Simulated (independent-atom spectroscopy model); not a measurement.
Simulated without chemical shifts from Dirac-Slater cross sections, dipole angular factors and TPP-2M paths; analyser transmission is flat. The TPP-2M gap parameter is set to 0, which shortens the paths if the solid is an insulator. Listed are full shells bound by more than 14 eV, with kinetic energy above 150 eV and area above 1 % of the strongest (a doublet is listed only if both partners pass the cuts on binding and kinetic energy, and then whole if its stronger partner passes 1 %); Auger lines and the 2s levels of N, O and F are left out, and shallow levels are bands in real solids. Conditions: photon energy 1486.7 eV, 45° between source and analyser; density 3.762 g/cm³.

Question: Every element of the compound shows at least one peak. Which elements are present, and in what ratio?

```csv
binding energy (eV),relative intensity
32.6,14.1
58.7,7.4
188.0,7.0
453.8,67.9
460.2,35.0
532.0,100.0
560.9,36.6
```

In this model the signal per atom, relative to the largest, is 1.00 for the peak at 453.8, 0.103 for the peak at 188.0, 0.491 for the peak at 532.0.

Answer: TiBO₃. Assignments: 32.6 Ti 3p, 58.7 Ti 3s, 188.0 B 1s, 453.8 Ti 2p3/2, 460.2 Ti 2p1/2, 532.0 O 1s, 560.9 Ti 2s. Intensity over signal per atom gives Ti 67.9/1.00 ≈ 68, B 7.0/0.103 ≈ 68, O 100.0/0.491 ≈ 200, in the ratio 1 : 1 : 3.
